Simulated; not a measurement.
A trial cell of AlRu was relaxed with r2SCAN (plane waves to 500 eV, PAW, scalar-relativistic).

Before: Pmma (No. 51), oP4; a = 4.1462 Å, b = 2.7447 Å, c = 4.2332 Å, α = 90.00°, β = 90.00°, γ = 90.00°.

After relaxation:

Simulated powder pattern, Cu Kα, λ = 1.54184 Å (kinematic, ideal powder, no thermal factors, no anomalous dispersion; the 24 strongest lines at most, above 1 %, up to 2θ = 90°):

```json
[
 {"2θ (°)": "29.96", "I/Imax (%)": "47"},
 {"2θ (°)": "42.88", "I/Imax (%)": "100"},
 {"2θ (°)": "53.19", "I/Imax (%)": "12"},
 {"2θ (°)": "62.26", "I/Imax (%)": "16"},
 {"2θ (°)": "70.62", "I/Imax (%)": "15"},
 {"2θ (°)": "78.56", "I/Imax (%)": "32"}
]
```

**Question.** Identify the relaxed structure from its pattern: crystal system, space group and cell.

**Answer.** Cubic, Pm-3m (No. 221), cP2, CsCl type; a = 2.983 Å, b = 2.983 Å, c = 2.983 Å, α = 90.00°, β = 90.00°, γ = 90.00°. Sites: Al 1a (0.000, 0.000, 0.000); Ru 1b (0.500, 0.500, 0.500).

**Question.** Index the strongest lines.

**Answer.** 29.96° (100), 42.88° (110), 62.26° (200), 70.62° (210), 78.56° (211).

No spin polarisation in the result.

The run could not lose the symmetry of its start; a randomly shaken copy of 4 atoms returns to this structure.
